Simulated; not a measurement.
Data:

Te2Mo:
```cif
data_Mo2Te4
_chemical_formula_sum 'Mo2 Te4'
_space_group_name_H-M_alt 'Pnnm'
_space_group_IT_number 58
_space_group_name_Hall '-P 2 2n'
_cell_length_a 6.03854
_cell_length_b 6.83870
_cell_length_c 3.50533
_cell_angle_alpha 90.000
_cell_angle_beta 90.000
_cell_angle_gamma 90.000
loop_
_atom_site_label
_atom_site_type_symbol
_atom_site_symmetry_multiplicity
_atom_site_Wyckoff_symbol
_atom_site_fract_x
_atom_site_fract_y
_atom_site_fract_z
_atom_site_occupancy
Mo1 Mo 2 a 0.00000 0.00000 0.00000 1
Te1 Te 4 g 0.19530 0.35411 0.00000 1
```

This is the PBE-relaxed structure.

All from plane-wave PAW PBE, unless another level is named. Estimate the electronic character.

metallic (no gap).

Predict the formation energy from the elements (no fitted shifts).

-0.089 eV/atom.

Next, the density of states at the Fermi level?

0.18 states/eV per atom (mean over ±0.08 eV).

A made-up cell: these elements were put on the sites of a structure type; neither database checked (COD, Materials Project) lists it. It is not the phase usual at ambient conditions (space group No. 194). Symmetry was held in the PBE relaxation; its stability against distortions is not shown here. No spin polarisation was allowed. The references are the lowest solids computed at this level, not always the standard phases. Spin–orbit coupling is left out wherever it is not named.

Potentials: the later of the program's two PAW sets.
